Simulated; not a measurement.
Phonons of a relaxed structure of GaSb by density-functional perturbation theory (low response-accuracy setting, no LO–TO term) at Γ and zone-boundary points with q components 0 or ½ of the primitive reciprocal vectors. These are PBE (plane waves to 420 eV, PAW, scalar-relativistic) values and carry that method's errors. Γ-centred k-mesh 14×14×14, Fermi–Dirac smearing 0.05 eV. The values are rounded to 5 cm⁻¹; in metals and narrow-gap cells they move by 10 % and more with mesh and smearing.

```xyz
2
Lattice="0.0000 3.1072 3.1072 3.1072 0.0000 3.1072 3.1072 3.1072 0.0000" Properties=species:S:1:pos:R:3 pbc="T T T"
Sb     4.6608     4.6608     4.6608
Ga     0.0000     0.0000     0.0000
```

Space group F-43m (No. 216), zinc blende type.

```tsv
q	wavenumbers (cm⁻¹; i marks imaginary)
Γ	0 (×3), 210 (×3)
L (½, 0, 0)	45 (×2), 145, 185, 200 (×2)
X (½, ½, 0)	55 (×2), 150, 190 (×2), 195
```

Question: What do these wavenumbers say about the structure?

Answer: No instability shows at these points (nothing beyond 15i cm⁻¹, the threshold used here). Other wavevectors were not sampled, so this does not prove stability.

No spin polarisation in the result.
